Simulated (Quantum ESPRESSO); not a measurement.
# Al6MgGaSP7: convergence and cost over cutoff and k mesh

Simulated, not a measurement. The program is pw.x of Quantum ESPRESSO 7.5 (plane-wave density functional theory). The cell is made up: 16 atoms on a doubled zincblende/diamond lattice, with randomly drawn elements, strain and displacements, not relaxed. PseudoDojo standard norm-conserving files (v0.5 for PBE, v0.4.1 for LDA and PBEsol) set the functional; there is no spin polarisation, spin-orbit coupling or dispersion term, and the masses in the input are unused placeholders.

Input of the run in row 4:

```
&control calculation='scf', pseudo_dir='./dojo.nc.sr.pbe.v0_5.standard.upf', outdir='./o', disk_io='low', tprnfor=.true., tstress=.true. /
&system ibrav=0, nat=16, ntyp=5, nbnd=47, ecutwfc=84.00895049, nosym=.true., tot_charge=0,
 occupations='smearing', smearing='fd', degauss=0.0018374661
/
&electrons conv_thr=7.350e-09, electron_maxstep=60, /
ATOMIC_SPECIES
Al 1.0 Al.upf
Ga 1.0 Ga.upf
Mg 1.0 Mg.upf
P 1.0 P.upf
S 1.0 S.upf
CELL_PARAMETERS angstrom
5.6664 -0.063 0.0419
-0.063 5.5874 0.0549
0.0838 0.1098 11.1476
ATOMIC_POSITIONS angstrom
Al -0.0103 0.0084 0.0182
Al -0.0236 2.7669 2.8231
Mg 2.8646 -0.0678 2.8319
Al 2.7622 2.7118 -0.0112
Al 0.0546 0.0474 5.5192
Ga 0.0602 2.9488 8.3701
Al 2.9342 0.0463 8.3402
Al 2.8245 2.8356 5.5605
S 1.3716 1.3988 1.3447
P 1.3573 4.2627 4.1337
P 4.3267 1.3916 4.2727
P 4.2367 4.1546 1.4745
P 1.4245 1.4446 6.965
P 1.5037 4.2567 9.822
P 4.2931 1.4436 9.8256
P 4.2717 4.158 6.9984
K_POINTS automatic
4 4 2 1 1 1
```

The same cell was run at these settings. Meshes are shifted by half a step, and differences are from the last row, which is itself not exact.

```
cutoff (eV)     k mesh  k points solved  threshold (eV)  free energy less the last row's (eV)  pressure (GPa)  largest stress difference (GPa)  largest force difference (eV/Å)  iterations  wall time (s)  k-point pools              processor
        800  2 x 2 x 2                4           1e-04                                 1.725           -8.89                             6.80                            0.026          10             26              4  AMD EPYC, Zen 5 class
       1143  2 x 2 x 2                4           1e-07                                 0.181           -2.52                             0.40                            0.018          14             57              4  AMD EPYC, Zen 5 class
        631  4 x 4 x 2               16           1e-07                                18.535          -46.81                            44.23                            0.027          14             49              4  AMD EPYC, Zen 5 class
       1143  4 x 4 x 2               16           1e-07                                 0.009           -2.60                             0.00                            0.006          14            149              4  AMD EPYC, Zen 5 class
       1437  6 x 6 x 4               72           1e-07                                 0.000           -2.61                             0.00                            0.000          14            644              4  AMD EPYC, Zen 5 class
```

Each pool is one process. Wall times include start-up and a band step at six k points, which weighs most on the coarsest meshes. The runs were on shared virtual cores whose load varied, so times are rough.